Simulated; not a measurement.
# Vibrational response of Al$_{2}$SbP at 8 GPa

The calculation used an electronic-structure code, DFT PBEsol, scalar-relativistic, plane waves, PAW. Cutoff 420 eV, 12×12×6 k-points (Γ-centred), fixed occupations. No spin polarisation. Phonons by linear response, acoustic sum rule imposed.

The cell, relaxed at 8 GPa:
```yaml
crystal:
  lattice:
    - [3.95300, 0.00000, 0.00000]
    - [-1.97650, 3.42339, 0.00000]
    - [0.00000, 0.00000, 6.55936]
  atoms:
    - { symbol: Al, position: [0.33333, 0.66667, 0.02831] }
    - { symbol: Al, position: [0.66667, 0.33333, 0.47473] }
    - { symbol: Sb, position: [0.66667, 0.33333, 0.86639] }
    - { symbol: P, position: [0.33333, 0.66667, 0.38057] }
```

The cell was built by swapping an element in a database structure (itself possibly hypothetical) and relaxing; it need not be the stable form of this composition. Spin–orbit coupling is left out, which matters for heavy elements. The run warned that the force constants aren't converged on this k mesh, so the frequencies and all that is formed from them are rough. The bands were filled as in an insulator; under compression the gap may have closed between mesh points.

Question: Is this structure stable against zone-centre distortions?

Answer: Yes, at Γ: no optical mode is imaginary. Strains and other wave vectors aren't tested by this run.

Question: List the optical modes at Γ (i marks imaginary ones).

Answer:
```
frequency (cm⁻¹) degeneracy IR intensity of the level ((D/Å)²/amu)
              40           2                                    0.01
             249           1                                    0.00
             343           1                                    6.71
             361           2                                    4.96
             434           2                                   15.24
             464           1                                    7.08
```

Cost: 1 run of about 7.2 core-minutes, on Oxide Virtual Turin-like Processor (Zen 5) (shared hosts).